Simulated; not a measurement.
Given:

AgI:
```xyz
2
Lattice="0.0000 3.2250 3.2250 3.2250 0.0000 3.2250 3.2250 3.2250 0.0000" Properties=species:S:1:pos:R:3 pbc="T T T"
Ag     0.0000     0.0000     0.0000
I      1.6125     1.6125     1.6125
```

This is the PBEsol-relaxed structure.

Problem. All from DFT-PBEsol with PAW potentials, unless another level is named. Estimate the HSE06 gap on the PBEsol cell.

Solution. 2.49 eV.

Problem. Next, the formation energy from the elements (no fitted shifts)?

Solution. -0.19 eV/atom.

Problem. Give the band gap.

Solution. 1.20 eV (direct).

Problem. Predict the hole effective mass, band 1 of 3 at the edge.

Solution. 0.68 along [100], 2.7 along [110], 1.4 along [111] (mₑ).

Space group F-43m (zinc blende). Symmetry was held in the PBEsol relaxation. The run is not spin-polarised. The references are the lowest solids computed at this level, not always the standard phases. Scalar-relativistic: spin–orbit coupling is off unless named, which matters more the heavier the elements.

Potentials: the earlier of the program's two PAW sets. The files were generated under PBE; for other functionals the program regenerates the frozen cores, and for LDA and PBEsol the local potential too.
